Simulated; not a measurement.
According to DFT-PBEsol with PAW potentials, Na$_{3}$Bi in the hexagonal phase (P6_3/mmc; Na on 4f, Na on 2b, Bi on 2c) relaxes to a = 5.413 Å, c = 9.634 Å. Its formation energy from the elements is -0.39 eV/atom, with no fitted shifts.

Electronic character: no gap, with almost no states at the Fermi level (zero-gap or semimetallic). HSE06 on the same cell gives 0.24 eV (a hybrid on a coarse mesh can open a false gap in a semimetal). Gap from PBEsol with spin–orbit coupling: none (metallic).

The bulk modulus is 18.2 GPa. The relaxed-ion elastic constants in GPa are C11 = 38.3, C12 = 13.9, C13 = 4.2, C33 = 42.8, C44 = 7.6. The elastic constants imply a Debye temperature near 182 K. The highest mode at Γ lies at 187 cm⁻¹.

The first step of the workflow began from a Materials Project structure, measured or hypothetical; the Crystallography Open Database files this formula in space group No. 194, but the cells were not matched. Whether it is the stable phase at ambient conditions was not checked. The cell was relaxed with PBEsol under the symmetry of its start; its stability against distortions is not shown here. As this level gives no gap, shear constants depend on the k-mesh and smearing (Fermi–Dirac, 0.1 eV here). As this level gives no gap, phonon frequencies hold no LO–TO term and depend on the k-mesh and smearing (Fermi–Dirac, 0.1 eV here). Axis ratios of metals converge slowly with the k-mesh, so a and c are less sure than the volume. The references are the lowest solids computed at this level, not always the standard phases. Spin–orbit coupling is left out wherever it is not named.

Potentials: the later of the program's two PAW sets.
